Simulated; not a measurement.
Input and command of a calculation (plane waves; scalar-relativistic PAW potentials unless the input names others):

```yaml
crystal:
  lattice:
    - [-4.9917611449, 4.9917611449, 0.0]
    - [0.0, 4.9917611449, -4.9917611449]
    - [-4.9917611449, 0.0, -4.9917611449]
  atoms:
    - { symbol: Ca, position: [0.0, 0.5, 0.0] }
    - { symbol: Ca, position: [0.5, 0.0, 0.5] }
    - { symbol: Ca, position: [0.5, 0.0, 0.0] }
    - { symbol: Ca, position: [0.0, 0.5, 0.5] }
    - { symbol: Ca, position: [0.0, 0.0, 0.5] }
    - { symbol: Ca, position: [0.5, 0.5, 0.0] }
    - { symbol: Pb, position: [0.0, 0.0, 0.0] }
    - { symbol: Pb, position: [0.5, 0.5, 0.5] }
basis:
  ecutwfc: 420
kpoints:
  mp_grid: { grid: [6, 6, 6] }
hamiltonian:
  xc: pbesol
scf:
  occupations: { method: fermi_dirac, width: 0.3 }
  n_extra_bands: 0
  max_iter: 80
output:
  forces: true
  eigenvalues: true
  stress: true
```

```bash
dft run input.yaml --threads 1 --pin off --max-ram 2560MiB --backend cpu --events-out ev --progress --plain --runs-dir out
```

Question: What will the program do with this input?

Answer: The program refuses it, because of too few bands (scf.n_extra_bands: not typed → 0). Also changed, but not at fault: scf.occupations: {"method": "gaussian", "width": 0.1} → {"method": "fermi_dirac", "width": 0.3}. With the sound run's settings it is accepted.

Abridged log:
```
Error: inconsistent input (scf.n_extra_bands, scf.occupations.method): n_bands = 44 leaves no empty band above the 44 bands per channel that the deck's 88 electrons occupy, and the occupations search for the Fermi level (a smearing at a finite width, or tetrahedra): a level found among occupied bands alone can fill a metal as an insulator; raise scf.n_extra_bands until at least 45 bands are solved (omitted, it auto-derives to 59) (see scf.n_extra_bands in the input reference)
```